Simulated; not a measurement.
CaTiO₃ (cubic perovskite)

```xyz
5
Lattice="3.8036 0.0000 0.0000 0.0000 3.8036 0.0000 0.0000 0.0000 3.8036" Properties=species:S:1:pos:R:3 pbc="T T T"
Ca     0.0000     0.0000     0.0000
Ti     1.9018     1.9018     1.9018
O      0.0000     1.9018     1.9018
O      1.9018     1.9018     0.0000
O      1.9018     0.0000     1.9018
```

Level of theory: LDA (plane waves to 420 eV, PAW, scalar-relativistic). DFPT wavenumbers on a 8×8×8 k mesh, in cm⁻¹; i marks imaginary ones, q is in fractions of the reciprocal vectors of the cell shown, and the three acoustic modes at Γ are left out. The non-analytic (LO-TO) term is not included, so polar modes at Γ have their transverse values. CaTiO3 is run without spin polarisation. CaTiO3 was relaxed with its symmetry unable to fall. This is a high-temperature form of CaTiO3.

Task: Does any mode at Γ, X = (0.5, 0.0, 0.0), M = (0.5, 0.5, 0.0), R = (0.5, 0.5, 0.5) come out imaginary?

Result: Unstable at this level: the lowest mode is 221i cm⁻¹ at R = (0.5, 0.5, 0.5).

Task: List the wavenumbers at Γ, X = (0.5, 0.0, 0.0), M = (0.5, 0.5, 0.0), R = (0.5, 0.5, 0.5), with degeneracies.

Result: 
| q | wavenumbers (cm⁻¹) |
|---|---|
| Γ | 147i (×3), 133 (×3), 185 (×3), 614 (×3) |
| X = (0.5, 0.0, 0.0) | 40 (×2), 74 (×2), 139 (×2), 203, 205, 270, 285 (×2), 539, 595 (×2), 838 |
| M = (0.5, 0.5, 0.0) | 209i, 25i (×2), 77, 134, 237 (×2), 281 (×2), 444, 505 (×2), 575, 605, 882 |
| R = (0.5, 0.5, 0.5) | 221i (×3), 96 (×3), 429 (×3), 458 (×3), 576 (×2), 917 |
